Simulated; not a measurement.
Mn₃Sn:
```yaml
crystal:
  lattice:
    - [4.67133, 0.00000, 0.00000]
    - [0.00000, 5.74726, 0.00000]
    - [0.00000, 0.00000, 9.94137]
  atoms:
    - { symbol: Mn, position: [0.25000, 0.75142, 0.91315] }
    - { symbol: Mn, position: [0.75000, 0.50000, 0.34964] }
    - { symbol: Mn, position: [0.25000, 0.24858, 0.91315] }
    - { symbol: Mn, position: [0.75000, 0.24858, 0.08685] }
    - { symbol: Mn, position: [0.25000, 0.50000, 0.65036] }
    - { symbol: Mn, position: [0.75000, 0.75142, 0.08685] }
    - { symbol: Sn, position: [0.25000, 0.50000, 0.16883] }
    - { symbol: Sn, position: [0.75000, 0.50000, 0.83117] }
    - { symbol: Mn, position: [0.25000, 0.25142, 0.41315] }
    - { symbol: Mn, position: [0.75000, 0.00000, 0.84964] }
    - { symbol: Mn, position: [0.25000, 0.74858, 0.41315] }
    - { symbol: Mn, position: [0.75000, 0.74858, 0.58685] }
    - { symbol: Mn, position: [0.25000, 0.00000, 0.15036] }
    - { symbol: Mn, position: [0.75000, 0.25142, 0.58685] }
    - { symbol: Sn, position: [0.25000, 0.00000, 0.66883] }
    - { symbol: Sn, position: [0.75000, 0.00000, 0.33117] }
```
The run is spin-polarised; directions of the spins, atom by atom: ↑ ↑ ↑ ↑ ↑ ↑ 0 0 ↓ ↓ ↓ ↓ ↓ ↓ 0 0.

Relaxed with r²SCAN. Special points in fractions of this cell's reciprocal vectors: Γ (0.000, 0.000, 0.000); X (0.500, 0.000, 0.000); S (0.500, 0.500, 0.000); Y (0.000, 0.500, 0.000); Z (0.000, 0.000, 0.500); U (0.500, 0.000, 0.500); R (0.500, 0.500, 0.500); T (0.000, 0.500, 0.500).

Task: List the band energies nearest the Fermi level at these points for r²SCAN in a plane-wave PAW code.

Result: In eV from the Fermi level; about four levels below and three above (degenerate sets whole), none deeper than 8.9 eV; points with the same levels are listed once.

| k | below | above |
|---|---|---|
| Γ ↑ | -0.58 -0.55 -0.17 -0.13 | 0.05 0.12 0.18 |
| X ↑ | -0.53 -0.53 -0.03 -0.03 | 0.20 0.20 0.70 0.70 |
| S ↑ | -0.44 -0.44 -0.06 -0.06 | 0.51 0.51 0.70 0.70 |
| Y ↑ | -0.51 -0.47 -0.14 -0.12 | 0.00 0.08 0.39 |
| Z ↑ | -0.97 -0.54 -0.28 -0.22 | 0.02 0.17 0.18 |
| U ↑ | -1.51 -1.51 -1.30 -1.30 | 0.03 0.03 0.12 0.12 |
| R ↑ | -1.97 -1.97 -0.19 -0.19 | 0.23 0.23 0.47 0.47 |
| T ↑ | -0.79 -0.77 -0.11 -0.10 | 0.15 0.15 0.20 |

Space group Cmcm. The workflow started from an entry of the Crystallography Open Database (COD); the relaxed space group is not among those it files for this formula. COD files the formula under space group No. 194. Its standing as an ambient phase is unchecked. The r²SCAN relaxation kept the symmetry of its start, as lowered by the spin order; whether a distortion lowers the energy is not shown. Spin order of the final state: antiferromagnetic, chosen from 5 collinear starts compared on coarse meshes (ties went to the first, and starts can fall back to one state), not the ground state: real Mn₃Sn is a non-collinear antiferromagnet with its moments in a triangular arrangement, which a collinear run can't describe, so these levels belong to a model spin order. The program gave a warning on the electronic state, which may not be the lowest. Point labels and valley counts follow the cell and symmetry of the run, lower than the named group. Scalar-relativistic: spin–orbit coupling is off unless named, which matters more the heavier the elements.

Potentials: the earlier of the program's two PAW sets. The files were generated under PBE; for other functionals the program regenerates the frozen cores, and for LDA and PBEsol the local potential too.
